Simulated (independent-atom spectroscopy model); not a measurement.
Data sheet for Ba₃Al₃N₅ from an independent-atom model

Density 5.081 g/cm³ (from a DFT-relaxed cell); formula mass 563 g/mol; mass fractions Ba 73.2 %, Al 14.4 %, N 12.4 %.

**Electron-excited X-ray lines.** Calculated thin-foil intensities (RBEB ionisation, xraylib yields and rates) for an ideal detector. Only a fixed set of main lines is modelled (Kα, Kβ; from Sc Lℓ, Lη, Lα, Lβ1-4,6,15, Lγ1-3; from Gd Mα and Mβ, which are rough), and Siegbahn partners within 80 eV are merged at their weighted mean. Lines under 0.5 % are left out.

Conditions: 80 keV beam, spectrum up to 20 keV.

```
energy (keV)  assignment  relative intensity
       0.392     N Kα1,2                93.9
       1.487    Al Kα1,2                98.4
       1.554    Al Kβ1,3                 1.3
       3.954       Ba Lℓ                 3.9
       4.331       Ba Lη                 1.2
       4.465    Ba Lα1,2               100.0
       4.827      Ba Lβ1                44.1
       4.897    Ba Lβ3,4                17.3
       4.994      Ba Lβ6                0.87
       5.157   Ba Lβ2,15                15.8
       5.531      Ba Lγ1                 7.1
       5.804    Ba Lγ2,3                 4.0
```

**Photoelectron survey.** Simulated without chemical shifts from Dirac-Slater cross sections, dipole angular factors and TPP-2M paths; analyser transmission is flat. The TPP-2M gap parameter is set to 0, which shortens the paths if the solid is an insulator. At this photon energy non-dipole terms are ignored and TPP-2M is extrapolated. Listed are full shells bound by more than 14 eV, with kinetic energy above 150 eV and area above 1 % of the strongest (a doublet is listed only if both partners pass the cuts on binding and kinetic energy, and then whole if its stronger partner passes 1 %); Auger lines and the 2s levels of N, O and F are left out, and shallow levels are bands in real solids.

Conditions: photon energy 2984.3 eV, 90° between source and analyser.

```
binding energy (eV)  assignment  relative intensity
               14.8    Ba 5p3/2                 4.2
               17.0    Ba 5p1/2                 2.2
               30.3       Ba 5s                 2.6
               72.6       Al 2p                 1.7
               89.9    Ba 4d5/2                19.6
               92.6    Ba 4d3/2                14.1
              117.8       Al 2s                 5.9
              178.6    Ba 4p3/2                27.9
              192.0    Ba 4p1/2                14.6
              253.5       Ba 4s                13.7
              401.6        N 1s                15.7
              780.5    Ba 3d5/2               100.0
              795.7    Ba 3d3/2                70.8
             1063.0    Ba 3p3/2                99.5
             1137.0    Ba 3p1/2                49.4
             1293.0       Ba 3s                37.7
             1559.0       Al 1s                60.6
```
